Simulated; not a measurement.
## Is this LiTa2H2 stable against decomposition?

Method: DFT PBE, scalar-relativistic, plane waves, PAW. Settings: cutoff 420 eV, Γ-centred meshes spaced at most about 0.3 Å⁻¹, and about 0.25 Å⁻¹ or finer for metals (2π included), Gaussian smearing. No spin polarisation.

Formation energies are uncorrected and refer to the elements' standard structures at the same level (H₂ as a molecule).

These are static total energies at zero pressure. These runs have no spin–orbit coupling, which can matter for Ta. With hydrogen, zero-point motion can shift formation energies by some tens of meV/atom.

The competitors are the elements and 3 reference phases of this chemical system (from databases or known types: LiH, Ta2H, TaH2), relaxed at the same level; other known phases may be missing.

The candidate was reached from: SrP2Pd2 type (I4/mmm).

Space group I4/mmm (No. 139). a = 4.250 Å, b = 4.250 Å, c = 6.044 Å, α = 90.00°, β = 90.00°, γ = 90.00°
```tsv
atom	site	symmetry	x	y	z
Li	2a	4/mmm	0.0000	0.0000	0.0000
Ta	4d	-4m2	0.0000	0.5000	0.2500
H	4e	4mm	0.5000	0.5000	0.2186
```

Task: Into what would it decompose?

Result: Its formation energy is 0.386 eV/atom. The lowest competing mixture at this composition is this:

```json
{"phase": "LiH", "space group": "Fm-3m (No. 225)", "source": "textbook type", "share of atoms": "0.4000", "ΔE_f (eV/atom)": "-0.417"}
{"phase": "Ta2H", "space group": "C222 (No. 21)", "source": "Materials Project", "share of atoms": "0.6000", "ΔE_f (eV/atom)": "-0.156"}
```

The mixture lies at -0.260 eV/atom, and the candidate lies 0.65 eV/atom above it. The candidate matches no cell in the subsets of the Crystallography Open Database and the Materials Project at hand. The margin is far too high for a likely synthesis.
